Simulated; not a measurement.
According to plane-wave PAW HSE06, GaN in the hexagonal phase (P6_3mc; Ga on 2a, Ga on 2b, N on 2a, N on 2b) relaxes to a = 3.183 Å, c = 10.370 Å. Ga on 2a has 4 nearest neighbours from 1.95 Å (tetrahedral); Ga on 2b has 4 nearest neighbours from 1.95 Å (tetrahedral); N on 2a has 4 nearest neighbours from 1.95 Å (tetrahedral); N on 2b has 4 nearest neighbours from 1.95 Å (tetrahedral).

It is gapped at this level: 3.10 eV (direct). The valence maximum lies at Γ and the conduction minimum at Γ.

The bulk modulus is 198 GPa. Bader charges are Ga +1.66 to +1.67, N -1.66 e.

A made-up cell: these elements were put on the sites of a structure type. Its sites differ from those of the usual phase in this space group: another stacking or structure type. The HSE06 relaxation kept the symmetry of its start; its stability against distortions is not shown here. The hybrid was solved on a coarse mesh, the path and, where they were found, the r²SCAN edge points; its band edges are the extreme levels among these. Scalar-relativistic: spin–orbit coupling is off unless named, which matters more the heavier the elements.

Potentials: the later of the program's two PAW sets.
